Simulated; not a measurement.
Monolayer Bi (flat triangular-type, P6/mmm in the vacuum cell, 1 atoms) under equal strain ε along x and y, atoms relaxed, r²SCAN+D4 (plane waves, PAW). Strained cells keep size and symmetry, so buckling is not allowed; words on stability below refer to the unstrained layer.

```json
[
 {"ε (%)": "-4", "tension xx (N/m)": "-3.85"},
 {"ε (%)": "-2", "tension xx (N/m)": "-1.76"},
 {"ε (%)": "0", "tension xx (N/m)": "0.00"},
 {"ε (%)": "2", "tension xx (N/m)": "?"},
 {"ε (%)": "4", "tension xx (N/m)": "2.18"}
]
```

Fit the shown tensions and predict the withheld one.

A parabola gives σ = -0.02 + 75.5ε + (-512)ε² N/m, whose slope estimates C11 + C12. At ε = 0.02 that is 1.29 N/m. The run itself gave 1.29 N/m.

The layer was typed in or built on a layer type; whether it exists free-standing was not checked. It is flat by the symmetry kept. The r²SCAN+D4 relaxation kept the symmetry of its start; whether a distortion lowers the energy is not shown. The pairwise dispersion correction was not fitted to metals. Spin–orbit coupling is left out wherever it is not named.

Potentials: the later of the program's two PAW sets.
